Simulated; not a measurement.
**Ge8MoW3 and its competing phases**

Theory: DFT PBE, scalar-relativistic, plane waves, PAW. Settings: cutoff 420 eV, Γ-centred meshes spaced at most about 0.3 Å⁻¹, and about 0.25 Å⁻¹ or finer for metals (2π included), Gaussian smearing. No spin polarisation.

Energies over the elements count from the elements' standard structures at the same level, with no fitted energy shifts.

These are static total energies at zero pressure. These runs have no spin–orbit coupling, which can matter for W.

The competitors are the elements and 6 reference phases of this chemical system (from databases or known types: Ge2Mo, Ge2W, Ge3Mo5, Ge3W5, GeMo3, MoW), relaxed at the same level; other known phases may be missing.

The candidate was reached from: Mo/W ordered on a cell of Ge2Mo.

```
Ge Mo W
1.0
     2.36308   -4.14361    0.00000
     2.36308    4.14361    0.00000
     0.00000    0.00000    9.45078
Ge Mo W
8 1 3
Direct
  0.33781 0.66219 0.74953
  0.83777 0.16223 0.50000
  0.33781 0.66219 0.25047
  0.83743 0.16257 0.00000
  0.66219 0.33781 0.74953
  0.16223 0.83777 0.50000
  0.66219 0.33781 0.25047
  0.16257 0.83743 0.00000
  0.50000 0.50000 0.50000
  0.00000 0.00000 0.74973
  0.00000 0.00000 0.25027
  0.50000 0.50000 0.00000
```

The lowest competing mixture at this composition:

| phase | space group | source | share of atoms | ΔE_f (eV/atom) |
| --- | --- | --- | --- | --- |
| Ge | - | element | 0.5000 | -0.0032 |
| W | - | element | 0.2500 | 0.000 |
| Ge2Mo | Pnma (No. 62) | COD | 0.2500 | -0.162 |

The lowest database cell of Ge (-0.0032) lies slightly below the reference, hence the non-zero entry.

Question: What are the hull's energy here, the candidate's formation energy and its margin?

Answer: The hull lies at -0.042 eV/atom, the weighted sum of the last column. The candidate has 0.019 eV/atom, which is 61 meV/atom above it. The candidate matches no cell in the subsets of the Crystallography Open Database and the Materials Project at hand. It is metastable at best. Whether it is a true minimum wasn't tested by phonons.
